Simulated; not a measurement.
Question: Each is relaxed and computed with r²SCAN (plane waves, PAW). Which alone has a direct gap?
A. NaGdSe2, R-3m (Na on 3b, Gd on 3a, Se on 6c)
B. SnSe2, CdI2 type
C. SnPbSe2, R-3m (Sn on 3b, Pb on 3a, Se on 6c)
D. LiGdSe2, R-3m (Li on 3b, Gd on 3a, Se on 6c)

Answer: C, SnPbSe2, R-3m (Sn on 3b, Pb on 3a, Se on 6c). SnPbSe2: gap 0.10 eV (direct); SnSe2: gap 0.99 eV (indirect); NaGdSe2: gap 1.94 eV (indirect); LiGdSe2: gap 1.58 eV (indirect). Caveat: open 4f shells can settle in a state that is not the lowest. Spin orders computed, not proven ground states: NaGdSe2, R-3m (Na on 3b, Gd on 3a, Se on 6c) ferromagnetic; LiGdSe2, R-3m (Li on 3b, Gd on 3a, Se on 6c) ferromagnetic. Standing as an ambient phase not checked: SnPbSe2, R-3m (Sn on 3b, Pb on 3a, Se on 6c); NaGdSe2, R-3m (Na on 3b, Gd on 3a, Se on 6c); LiGdSe2, R-3m (Li on 3b, Gd on 3a, Se on 6c). Weakly bound layers, chains or molecules computed without a dispersion correction, so cells and soft constants are ill determined: SnSe2, CdI2 type. Perhaps ordered models of mixed-site phases: SnPbSe2, R-3m (Sn on 3b, Pb on 3a, Se on 6c); NaGdSe2, R-3m (Na on 3b, Gd on 3a, Se on 6c); LiGdSe2, R-3m (Li on 3b, Gd on 3a, Se on 6c). All cells were relaxed under the symmetry of their starts (and spin orders); SnPbSe2 has imaginary phonon modes at Γ, so its gap is that of a symmetry-held saddle point, which would distort to a lower energy. No Hubbard U is applied. Spin–orbit coupling is left out; with Pb present, it could markedly change the small gap of SnPbSe2.

Potentials: the later of the program's two PAW sets.
